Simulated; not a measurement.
Relaxed-ion elastic tensor of ZnGeP2 (chalcopyrite, I-42d) in GPa (Voigt order), the unnamed program at the r²SCAN level (PAW); density 4.17 g/cm³, 19.90 Å³ per atom.

```
 136  57.4  59.5   0.0   0.0   0.0
57.4   136  59.5   0.0   0.0   0.0
59.5  59.5   135   0.0   0.0   0.0
 0.0   0.0   0.0  71.2   0.0   0.0
 0.0   0.0   0.0   0.0  71.2   0.0
 0.0   0.0   0.0   0.0   0.0  70.0
```

### Question
Is the crystal mechanically stable?

### Answer
Yes: the smallest eigenvalue of C is 70.0 GPa.

### Question
Work out the Voigt, Reuss and Hill averages.

### Answer
K_V = 84.4, K_R = 84.4, K_H = 84.4; G_V = 57.8, G_R = 52.9, G_H = 55.4 GPa.

### Question
Give Young's modulus, Poisson's ratio, Pugh's ratio and the universal anisotropy index.

### Answer
E = 9KG/(3K + G) = 136 GPa; ν = 0.23; K/G = 1.52 (brittle by the Pugh limit of 1.75); A_U = 5G_V/G_R + K_V/K_R − 6 = 0.47.

### Question
Estimate the sound speeds and the Debye temperature.

### Answer
v_l = √((K + 4G/3)/ρ) = 6160 m/s, v_t = √(G/ρ) = 3640 m/s, mean 4040 m/s; Θ = (h/k)(3n/4πV)^(1/3) v_m = 443 K.

### Question
How much does each axis shrink under pressure?

### Answer
Linear compressibilities β_i = Σ_j S_ij (j = 1 to 3): x 4.0, y 4.0, z 3.9 per TPa.

Symmetry was held in the r²SCAN relaxation; of distortions, only those at the zone centre were tested.

Potentials: the later of the program's two PAW sets.
